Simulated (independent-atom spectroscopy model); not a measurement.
## Angle-resolved photoemission from 4.3 nm Si₃N₄ on GaN

Model calculation of the angle-resolved photoelectron peak ratio of a uniform film on a substrate, with effective attenuation lengths from TPP-2M inelastic mean free paths (nominal band gaps) corrected for elastic scattering by the single-scattering albedo, Dirac-Hartree-Slater cross sections, magic-angle geometry in the dipole approximation. Angles are from the surface normal. Film Si₃N₄ (3.17 g/cm³) on GaN (6.15 g/cm³), photon energy 1253.6 eV, peaks Si 2s (film) and Ga 3p3/2 (substrate).

Attenuation lengths: 2.30 nm for the film peak in the film, 2.39 nm for the substrate peak in the film and 1.76 nm in the substrate.

The ratio is R = R∞·[1 − exp(−d/(L_f cos θ))]/exp(−d/(L_s cos θ)), with L_f and L_s the first two lengths and R∞ = 0.5387 the ratio of the bulk signals, which holds the third.

```
emission angle (°)  film/substrate ratio
                 0                  2.76
                10                  2.85
                20                  3.16
                30                  3.82
                40                  5.17
                45                  6.39
                50                  8.40
                55                  12.0
```
